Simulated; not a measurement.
ZnCdSe2 in space group P3m1 (No. 156; Zn on 1a, Cd on 1c, Se on 1c, Se on 1a) at seven volumes, LDA (plane waves, PAW), shape and atoms relaxed at each. One row is withheld.

| V (Å³/atom) | P (GPa) | gap on the k-mesh (eV) |
|---|---|---|
| 22.066 | 7.22 | 0.82 |
| 22.793 | 4.41 | 0.75 |
| 23.521 | 2.02 | 0.68 |
| 24.248 | 0.00 | 0.61 |
| 24.976 | -1.72 | 0.54 |
| 25.703 | -3.17 | 0.48 |
| 26.431 | ? | ? |

Fit the shown pressures and predict the withheld one.

P = (3/2)B₀(x^(7/2) − x^(5/2))[1 + (3/4)(B′ − 4)(x − 1)] with x = (V₀/V)^(2/3). Least squares on the six rows gives V₀ = 24.248 Å³/atom, B₀ = 62.0 GPa, B′ = 4.47. At V = 26.431, x = 0.9442 and P = -4.41 GPa. The run itself gave -4.41 GPa.

Do the same for the gap.

A parabola in y = ln(V/V₀) gives E_g = 0.61 + (-2.3)y + (0)y² eV; at y = 0.0862 that is 0.41 eV. The run gave 0.42 eV.

The first step of the workflow began from a Materials Project structure, measured or hypothetical; the Crystallography Open Database copy checked does not list it. Whether it is the stable phase at ambient conditions was not checked. Symmetry was held in the LDA relaxation; of distortions, only those at the zone centre were tested. Scalar-relativistic: spin–orbit coupling is off unless named, which matters more the heavier the elements.

Potentials: the later of the program's two PAW sets.
